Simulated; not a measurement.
Bi₂Te₃ in space group R-3m (No. 166; Bi on 6c, Te on 6c, Te on 3a) under volume change, PBE+D3(BJ) in a plane-wave PAW code, shape and atoms relaxed at each volume.

```tsv
V (Å³/atom)	E − E(relaxed) (meV/atom)	P (GPa)	gap on the k-mesh (eV)
30.618	41.3	4.90	0.24
31.627	16.9	2.91	0.24
32.637	3.9	1.29	0.24
33.646	0.0	0.00	0.26
34.656	(withheld)	(withheld)	(withheld)
35.665	(withheld)	(withheld)	(withheld)
36.674	22.4	-1.84	0.55
```

Fill in the missing entries.


- 35.665, E − E(relaxed) (meV/atom): 11.4
- 35.665, P (GPa): -1.59
- 35.665, gap on the k-mesh (eV): 0.40
- 34.656, E − E(relaxed) (meV/atom): 3.2
- 34.656, P (GPa): -0.97
- 34.656, gap on the k-mesh (eV): 0.31

What does a third-order Birch–Murnaghan fit give for V₀, B₀ and B′?

V₀ = 33.66 Å³/atom, B₀ = 34.5 GPa, B′ = 9.3.

The cell was relaxed with PBE+D3(BJ) under the symmetry of its start. Spin–orbit coupling is left out wherever it is not named.

Potentials: the later of the program's two PAW sets.
